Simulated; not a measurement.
With DFT-LDA with PAW potentials, GaAs in the wurtzite structure (P6_3mc) relaxes to a = 3.948 Å, c = 6.510 Å. Ga has 4 nearest neighbours from 2.42 Å (tetrahedral); As has 4 nearest neighbours from 2.42 Å (tetrahedral). Against the elements it lies at -0.31 eV/atom, with no fitted shifts.

The Kohn–Sham gap is 0.50 eV (direct). The valence maximum lies at Γ and the conduction minimum at Γ. The electron mass is 0.033 mₑ (isotropic).

The bulk modulus is 73.8 GPa. The relaxed-ion elastic constants in GPa are C11 = 141, C12 = 48.2, C13 = 31.2, C33 = 165, C44 = 36.6. The elastic constants imply a Debye temperature near 340 K. The phonon dispersion is stable (no imaginary branch). Without the LO–TO term the highest mode at Γ lies at 270 cm^-1.

The first step of the workflow began from a Materials Project structure, measured or hypothetical; the Crystallography Open Database copy checked does not list it. It is not the phase usual at ambient conditions (space group No. 216). The LDA relaxation kept the symmetry of its start. The references are the lowest solids computed at this level, not always the standard phases. Scalar-relativistic: spin–orbit coupling is off unless named, which matters more the heavier the elements.

Potentials: the earlier of the program's two PAW sets. The files were generated under PBE; for other functionals the program regenerates the frozen cores, and for LDA and PBEsol the local potential too.
